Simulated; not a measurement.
Y(BC)2 (space group P4/mbm)

```
Y(BC)2
1.0
    5.32960     0.00000     0.00000
    0.00000     5.32960     0.00000
    0.00000     0.00000     3.50447
Y B C
2 4 4
Direct
  0.50000   0.50000   0.00000
  0.00000   0.00000   0.00000
  0.86380   0.36380   0.50000
  0.13620   0.63620   0.50000
  0.63620   0.86380   0.50000
  0.36380   0.13620   0.50000
  0.66223   0.16223   0.50000
  0.33777   0.83777   0.50000
  0.83777   0.66223   0.50000
  0.16223   0.33777   0.50000
```

The slice is a (010) plane (indices of the conventional cell) through the point (0.500, 0.500, 0.000) (fractional), spanned by u = [001] and v = [100] in vectors of this cell: u (3.50 Å) and v (5.33 Å, at 90° to u). It covers one period; positions are fractions (u, v).

Computed with PBEsol (plane waves to 420 eV, PAW, scalar-relativistic). k mesh 9×9×13. These are valence fields of a PAW run, semicore shells included where kept as valence: close to a nucleus they are smooth pseudo fields. This structure of Y(BC)2 comes from the Materials Project and wasn't matched to a measured cell, so whether it has been observed is unchecked. Y(BC)2 is run without spin polarisation. Y(BC)2 was relaxed with its symmetry unable to fall.

Question: Predict the map of the electron localisation function (ELF) on the slice.

Answer: 
```
|xxxx%%@@%%++..          ..++%%@@%%xx|
|%%%%@@@@##--              --##@@@@%%|
|@@@@@@%%++..      ..      ..++%%@@@@|
|@@%%##++::    ..::::::..    ::++##%%|
|****==..  ..::--======--::..  ..==**|
|::....  ..::==****##****==::..  ....|
|      ..::++**%%%%%%%%%%**++::..    |
|    ..::==**%%@@@@@@@@@@%%**==::..  |
|    ..--++##%%@@@@@@@@@@%%##++--..  |
|    ..::==**%%@@@@@@@@@@%%**==::..  |
|    ..::--++**##%%%%%%##**++--::..  |
|      ..::--==++******++==--::..    |
|        ..::::----------::::..      |
|        ....::::::--::::::....      |
|        ..::::----------::::..      |
|      ..::--==++******++==--::..    |
|    ..::--++**##%%%%%%##**++--::..  |
|    ..::==**%%@@@@@@@@@@%%**==::..  |
|    ..--++##%%@@@@@@@@@@%%##++--..  |
|    ..::==**%%@@@@@@@@@@%%**==::..  |
|      ..::++**%%%%%%%%%%**++::..    |
|::....  ..::==****##****==::..  ....|
|****==..  ..::--======--::..  ..==**|
|@@%%##++::    ..::::::..    ::++##%%|
|@@@@@@%%++..      ..      ..++%%@@@@|
|%%%%@@@@##--              --##@@@@%%|
|xxxx%%@@%%++..          ..++%%@@%%xx|
|xxxx%%@@@@**..          ..**@@@@%%xx|
```
Scale: ten equal steps from 0.03 (start of ' ') to 0.92 (end of '@'), in the order ' .:-=+*#%@'. Values: electron localisation function (ELF). The map has 18 points along u (two characters each, u = 0 at the left) and 28 along v (v = 0 in the bottom row). Points within 0.3 Å of a nucleus are blanked (x), as the pseudised field means little there.
